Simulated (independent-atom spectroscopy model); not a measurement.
Calculated for a thin film: kinematic factor at the mean atomic weight, Rutherford cross section in the laboratory frame with L'Ecuyer screening, area = atoms × cross section. Energy loss, isotope splitting and nuclear resonances are left out, resolution is ideal, and atoms about as light as the ion give no peak. Conditions: 3 MeV ⁷Li ions, scattering angle 170°.

Question: Which composition gives this spectrum?

```tsv
energy (keV)	relative intensity
1862	20.3
2192	100.0
2386	34.3
```

In this model the signal per atom, relative to the largest, is 0.296 for the peak at 1862, 0.583 for the peak at 2192, 1.00 for the peak at 2386.

A. Y₁₀Ni₂Sb₃
B. Y₅Ni₂Sb
C. Y₃Ni₂Sb
D. Y₃Ni₂Sb₂

Answer: B. Assignments: 1862 Ni, 2192 Y, 2386 Sb. Intensity over signal per atom gives Ni 20.3/0.296 ≈ 69, Y 100.0/0.583 ≈ 170, Sb 34.3/1.00 ≈ 34, in the ratio 2 : 5 : 1.
